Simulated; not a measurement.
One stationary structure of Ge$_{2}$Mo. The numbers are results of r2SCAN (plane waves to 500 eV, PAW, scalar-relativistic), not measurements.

```cif
data_Ge2Mo
_chemical_formula_sum 'Ge2 Mo1'
_space_group_name_H-M_alt 'P 1'
_space_group_IT_number 1
_cell_length_a 4.64299
_cell_length_b 4.64299
_cell_length_c 4.64299
_cell_angle_alpha 133.686
_cell_angle_beta 133.686
_cell_angle_gamma 67.578
loop_
_space_group_symop_operation_xyz
  'x, y, z'
loop_
_atom_site_label
_atom_site_type_symbol
_atom_site_fract_x
_atom_site_fract_y
_atom_site_fract_z
_atom_site_occupancy
Ge1 Ge 0.75000 0.25000 0.50000 1
Ge2 Ge 0.25000 0.75000 0.50000 1
Mo1 Mo 0.00000 0.00000 0.00000 1
```

Question: Determine the symmetry and give the standard cell with its independent sites.

Answer: Space group I4/mmm (No. 139); a = 3.652 Å, b = 3.652 Å, c = 7.717 Å, α = 90.00°, β = 90.00°, γ = 90.00°

| atom | site | symmetry | x | y | z |
|---|---|---|---|---|---|
| Ge | 4d | -4m2 | 0.0000 | 0.5000 | 0.2500 |
| Mo | 2a | 4/mmm | 0.0000 | 0.0000 | 0.0000 |

Question: Give the shortest distances between elements (the closest pairs, up to four, under 3.6 Å).

Answer: Ge–Ge 2.58 Å; Ge–Mo 2.66 Å.

| Item | Result |
|---|---|
| Volume per atom | 17.15 Å³ |
| Band gap | no gap (metallic) |
| Density of states at the Fermi level | about 0.30 states/eV/atom (0.05 eV Fermi–Dirac broadening, 18×18×18 k-mesh) |

No spin polarisation in the result.

The run could not lose the symmetry of its start.

The first start was generated by a random draw of sites in a space group. Materials Project lists a structure of Ge2Mo in the same space group, I4/mmm (No. 139); the sites were not compared with it, nor with measured phases.
